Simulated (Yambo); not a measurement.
Yambo run on SiO$_{2}$ (space group C222_1, No. 20). The wavefunctions come from this Quantum ESPRESSO step (PBEsol, PseudoDojo standard norm-conserving files, scalar-relativistic):

```
&CONTROL
  calculation = 'nscf'
  pseudo_dir = './pseudo'
  outdir = './out'
/
&SYSTEM
  ibrav = 0
  nat = 12
  ntyp = 2
  ecutwfc = 84.0
  ecutrho = 336.0
  occupations = 'fixed'
  force_symmorphic = .true.
  nbnd = 268
/
&ELECTRONS
  conv_thr = 1.2000000000000002e-08
  diago_full_acc = .true.
  diago_thr_init = 1e-08
/
ATOMIC_SPECIES
O 15.9990 O.upf
Si 28.0850 Si.upf
CELL_PARAMETERS angstrom
  2.502695000000  -4.531700000000   0.000000000000
  2.502695000000   4.531700000000   0.000000000000
  0.000000000000   0.000000000000   8.187270000000
ATOMIC_POSITIONS crystal
O   0.125250000000   0.640330000000   0.951570000000
O   0.874750000000   0.359670000000   0.451570000000
O   0.640330000000   0.125250000000   0.048430000000
O   0.359670000000   0.874750000000   0.548430000000
O   0.670270000000   0.329730000000   0.750000000000
O   0.329730000000   0.670270000000   0.250000000000
O   0.389200000000   0.389200000000   0.500000000000
O   0.610800000000   0.610800000000   0.000000000000
Si   0.425240000000   0.759500000000   0.062640000000
Si   0.574760000000   0.240500000000   0.562640000000
Si   0.759500000000   0.425240000000   0.937360000000
Si   0.240500000000   0.574760000000   0.437360000000
K_POINTS automatic
2 2 1 0 0 0
```

Yambo input:

```
rim_cut
gw0
dyson
el_el_corr
HF_and_locXC
ppa
em1d
RandQpts= 1000000
RandGvec= 1 Ry
EXXRLvcs= 84 Ry
VXCRLvcs= 336 Ry
Chimod= "HARTREE"
% BndsRnXp
 1 | 267 |
%
NGsBlkXp= 7 Ry
% LongDrXp
 1.0 | 1.0 | 1.0 |
%
PPAPntXp= 27.2114 eV
% GbndRnge
 1 | 267 |
%
GTermKind= "BG"
DysSolver= "n"
ExtendOut
% QPkrange
 1 | 1 | 32 | 33 |
 2 | 2 | 32 | 33 |
 3 | 3 | 32 | 33 |
%
```

k points by index: 1 = Γ, 2 = (0, -0.5, 0), 3 = (-0.5, -0.5, 0).

The o-*.qp file then holds:

```
#    K-point    Band    Eo [eV]    E [eV]    E-Eo [eV]    Vxc [eV]    Vnlxc [eV]    Sc|Eo [eV]    Sc|E [eV]    dSc/dw|Eo [eV]    Re(Z)    Im(Z)
#
    1    32    0.000000    -1.799223    -1.799223    -20.01879    -25.87422    3.673975    4.056215    -5.780650    0.824785    -0.997554E-3
    1    33    5.615827    6.619340    1.003513    -8.937124    -4.956016    -2.848954    -2.977595    -3.487992    0.886382    -0.709912E-3
    2    32    -0.054425    -1.857449    -1.803024    -19.99017    -25.84737    3.671977    4.054173    -5.767801    0.825107    -0.999661E-3
    2    33    7.933467    9.437719    1.504252    -11.39164    -6.493326    -3.172063    -3.394066    -4.015727    0.871402    -0.844877E-3
    3    32    -0.351822    -2.217386    -1.865564    -19.70161    -25.64751    3.683011    4.080341    -5.795179    0.824422    -0.001013
    3    33    7.829848    9.376037    1.546189    -11.77257    -6.774276    -3.220500    -3.452100    -4.075716    0.869731    -0.800683E-3
```
(The two width columns are left out.) Convergence of these settings isn't established.

Geometry of the Materials Project entry, not relaxed at this level.

This is not the ordinary phase of the substance.
